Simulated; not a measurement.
LaNbN$_{3}$ (cubic perovskite, Pm-3m) under volume change, the unnamed program at the PBEsol level (PAW), scaled uniformly.

```csv
V (Å³/atom),E − E(relaxed) (meV/atom),P (GPa)
12.207,81.8,23.57
12.609,?,?
13.012,8.2,6.68
13.414,0.0,0.00
13.816,?,?
14.219,28.4,-10.78
14.621,61.0,-15.07
```

Task: Some entries are withheld; supply them.

Result: 
- 13.816, E − E(relaxed) (meV/atom): 7.4
- 13.816, P (GPa): -5.79
- 12.609, E − E(relaxed) (meV/atom): 34.4
- 12.609, P (GPa): 14.43

Task: What does a third-order Birch–Murnaghan fit give for V₀, B₀ and B′?

Result: V₀ = 13.41 Å³/atom, B₀ = 207 GPa, B′ = 4.0.

The start of the workflow was typed in or built on a structure type; neither database checked (COD, Materials Project) lists it. Whether it is the stable phase at ambient conditions was not checked. The cell was relaxed with PBEsol under the symmetry of its start. At this level the phase is dynamically unstable (imaginary phonons). The workflow began spin-polarised and lost its moments. Spin–orbit coupling is left out wherever it is not named.

Potentials: the earlier of the program's two PAW sets. The files were generated under PBE; for other functionals the program regenerates the frozen cores, and for LDA and PBEsol the local potential too.
